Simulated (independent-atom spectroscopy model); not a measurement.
X-ray fluorescence of Rb₂H₆Pt

Material: Rb₂H₆Pt, density 3.994 g/cm³ (from a DFT-relaxed cell). Simulated primary fluorescence of a thick homogeneous sample (Sherman equation, xraylib cascade cross sections); no secondary enhancement or detector response. Only a fixed set of main lines is modelled (Kα, Kβ; from Sc Lℓ, Lη, Lα, Lβ1-4,6,15, Lγ1-3; from Gd Mα and Mβ, which are rough), and Siegbahn partners within 80 eV are merged at their weighted mean. Lines under 1 keV or 0.3 % are left out.

Conditions: 17.479 keV photons, incidence 90°, take-off 30° from the surface.

| energy (keV) | assignment | relative intensity | depth (μm) |
| --- | --- | --- | --- |
| 1.694 | Rb Lα1,2 | 0.41 | 0.99 |
| 2.050 | Pt Mα1,2 | 0.36 | 0.61 |
| 8.266 | Pt Lℓ | 1.4 | 6.7 |
| 9.362 | Pt Lα2 | 3.5 | 8.4 |
| 9.443 | Pt Lα1 | 31.3 | 8.5 |
| 9.975 | Pt Lη | 0.59 | 9.4 |
| 10.840 | Pt Lβ6 | 0.53 | 11 |
| 10.854 | Pt Lβ4 | 2.4 | 11 |
| 11.071 | Pt Lβ1 | 25.9 | 11 |
| 11.235 | Pt Lβ3 | 2.9 | 11 |
| 11.248 | Pt Lβ2,15 | 8.5 | 11 |
| 12.942 | Pt Lγ1 | 4.2 | 9.2 |
| 13.273 | Pt Lγ2 | 0.53 | 9.6 |
| 13.361 | Pt Lγ3 | 0.56 | 8.1 |
| 13.375 | Rb Kα1,2 | 100.0 | 8.1 |
| 14.958 | Rb Kβ1,3 | 17.3 | 9.0 |
| 15.185 | Rb Kβ2 | 2.0 | 9.2 |

The depth is the 1/e sampling depth of each line in this geometry.

Question: How do the shares of the listed intensity compare with the atomic fractions?

Answer: Rb: 59.2 % of the intensity, 22.2 % of the atoms; Pt: 40.8 % of the intensity, 11.1 % of the atoms. Excitation, fluorescence yield and absorption in the matrix differ from line to line. No peak is listed for H (not excited, outside the range or under the cut).
